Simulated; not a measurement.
Gd: collinear spin orders tried at one geometry (relaxed with r²SCAN+D4), each a single point on a coarse k-mesh and not all checked for lower states; spin gives the starting moment in μB.

A:
```yaml
crystal:
  lattice:
    - [3.62692, 0.00000, 0.00000]
    - [-1.81346, 3.14101, 0.00000]
    - [0.00000, 0.00000, 5.89012]
  atoms:
    - { symbol: Gd, position: [0.33333, 0.66667, 0.75000], spin: 7.9 }
    - { symbol: Gd, position: [0.66667, 0.33333, 0.25000], spin: 7.9 }
```

B:
```yaml
crystal:
  lattice:
    - [3.62692, 0.00000, 0.00000]
    - [-1.81346, 3.14101, 0.00000]
    - [0.00000, 0.00000, 5.89012]
  atoms:
    - { symbol: Gd, position: [0.33333, 0.66667, 0.50000], spin: 7.9 }
    - { symbol: Gd, position: [0.66667, 0.33333, 0.00000], spin: -7.9 }
```

Q: Put the candidates in order of energy, lowest first, for r²SCAN+D4 (plane waves, PAW).

A: A (0 meV/atom), B (63 meV/atom)

Largest site moments (Löwdin): A 7.91, B 7.87 μB.

Caveat: open 4f shells can settle in a state that is not the lowest.

Space group P6_3/mmc (hcp (Mg type)). The cell was relaxed with r²SCAN+D4 under the symmetry of its start. The runs shown start from the moments given; the last run of the workflow is ferromagnetic, chosen from 2 collinear starts compared on coarse meshes (ties went to the first, and starts can fall back to one state), not a proven ground state. Textbook magnetic order: ferromagnetic. The 4f shell is in the valence, and the state reached may lie above the lowest one. No Hubbard U is applied. The pairwise dispersion correction was not fitted to metals. Spin–orbit coupling is left out wherever it is not named.

Potentials: the later of the program's two PAW sets.
